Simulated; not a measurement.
GaAgSe2 (chalcopyrite)

```yaml
crystal:
  lattice:
    - [-3.02290, 3.02290, 5.63288]
    - [3.02290, -3.02290, 5.63288]
    - [3.02290, 3.02290, -5.63288]
  atoms:
    - { symbol: Ag, position: [0.75000, 0.25000, 0.50000] }
    - { symbol: Ag, position: [0.00000, 0.00000, 0.00000] }
    - { symbol: Ga, position: [0.25000, 0.75000, 0.50000] }
    - { symbol: Ga, position: [0.50000, 0.50000, 0.00000] }
    - { symbol: Se, position: [0.15361, 0.12500, 0.52861] }
    - { symbol: Se, position: [0.59639, 0.62500, 0.47139] }
    - { symbol: Se, position: [0.37500, 0.84639, 0.97139] }
    - { symbol: Se, position: [0.87500, 0.40361, 0.02861] }
```

The volume is varied about the relaxed value V₀ at fixed cell shape. The atoms relax within the cell's symmetry.

Method: PBE (plane waves to 420 eV, PAW, scalar-relativistic). k mesh 8×8×8 (Γ-centred), Fermi-Dirac smearing 0.05 eV. Energies are smeared free energies. Stress and pressure are positive under compression. With the shape held, the modulus is that of even scaling; a crystal free to change shape is softer. GaAgSe2 was relaxed with its symmetry unable to fall. Relaxed GaAgSe2 has the space group of a phase filed in the COD or a table of measured cells, and wasn't matched to it further. ΔE is measured from the relaxed starting cell.

```csv
V (Å³/atom),ΔE (meV/atom)
24.192,16.4
24.501,10.2
24.810,5.6
25.119,2.4
25.428,0.6
25.736,0.0
26.045,0.6
26.354,2.2
26.663,withheld
26.972,8.5
27.281,13.0
```

**Question.** Fit a third-order Birch-Murnaghan form (E₀, V₀, B₀, B₀′ free) to the given rows and predict ΔE at V = 26.663.

**Answer.** Least squares on the 10 given rows: ΔE = E₀ + (9V₀B₀/16)·y²·[2 + (B₀′ − 4)y], y = (V₀/V)^(2/3) − 1, with V₀ = 25.734 Å³/atom, B₀ = 50.28 GPa (160.2 GPa = 1 eV/Å³; the term in eV is multiplied by 1000), B₀′ = 4.95, E₀ = 0.00 meV/atom; root-mean-square residual 0.02 meV/atom. At 26.663 the fit gives 4.9 meV/atom; the calculation gives 4.9 meV/atom, the same to the digits shown. For the pressure the fit gives -1.63 GPa against the computed -1.64 GPa.

(Under strain, the slope of the energy per volume gives the stress and its curvature an elastic modulus.)
